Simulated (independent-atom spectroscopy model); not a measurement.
Calculated by the mixture rule from the Elam, Ravel and Sieber tables (narrow beam). Densities come from database cells, mostly DFT-relaxed, and some compounds are hypothetical. Photon energy 356 keV.

Q: Which material comes closest to a target of 0.13 for μ/ρ (cm²/g)?
A. Ba₃CdHg₁₀ (9.924 g/cm³)
B. KTe₃Mo₃ (6.126 g/cm³)
C. AgGeBiTe₃ (7.309 g/cm³)
D. ZrGeS (6.17 g/cm³)

A: B. The values are ZrGeS 0.1060; KTe₃Mo₃ 0.1244; AgGeBiTe₃ 0.1735; Ba₃CdHg₁₀ 0.2470.
